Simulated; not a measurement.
## Ge as a free-standing sheet: computed properties

Ge:
```yaml
crystal:
  lattice:
    - [6.02546, 0.00000, 0.00000]
    - [0.00000, 7.48685, 0.00000]
    - [0.00000, 0.00000, 29.00000]
  atoms:
    - { symbol: Ge, position: [0.50000, 0.36009, 0.52367] }
    - { symbol: Ge, position: [0.50000, 0.63991, 0.47633] }
    - { symbol: Ge, position: [0.79729, 0.16210, 0.49665] }
    - { symbol: Ge, position: [0.79729, 0.83790, 0.50335] }
    - { symbol: Ge, position: [0.20271, 0.16210, 0.49665] }
    - { symbol: Ge, position: [0.20271, 0.83790, 0.50335] }
```
The layer is periodic in x and y and isolated along z.

Method: PBE in a plane-wave PAW code. Lattice and atoms are relaxed at this level; other levels are named.

### Structure

In-plane lattice: a = 6.025 Å, b = 7.487 Å
Distance between the outermost nuclei: 1.37 Å

### Electronic structure

* **Electronic character**: metallic
* **Work function**: 4.14 eV

Space group P2/m. The layer was typed in or built on a layer type; whether it exists free-standing was not checked. The PBE relaxation kept the symmetry of its start; whether a distortion lowers the energy is not shown.

Potentials: the later of the program's two PAW sets.
